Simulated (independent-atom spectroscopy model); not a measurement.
NdB₂Ru₂: electron backscattering and penetration

Material: NdB₂Ru₂, density 8.247 g/cm³ (from a DFT-relaxed cell). Monte Carlo simulation with 6000 electron tracks, free-atom Dirac elastic cross sections and the Joy-Luo stopping power; no straggling, secondaries or channelling.

Beam tilt 70° from the normal.

| beam (keV) | backscatter coefficient | mean exit energy / beam energy | depth holding 99 % of tracks (nm) | median deposition depth (nm) | radius holding 90 % of exits (nm) |
| --- | --- | --- | --- | --- | --- |
| 3 | 0.61 | 0.79 | 53 | 11 | 31 |
| 15 | 0.65 | 0.84 | 640 | 160 | 350 |
| 20 | 0.64 | 0.85 | 990 | 260 | 550 |

Run: 0.86 s of CPU time on 1 thread of Intel(R) Xeon(R) Processor @ 2.60GHz (shared host), peak memory 0.87 GiB.
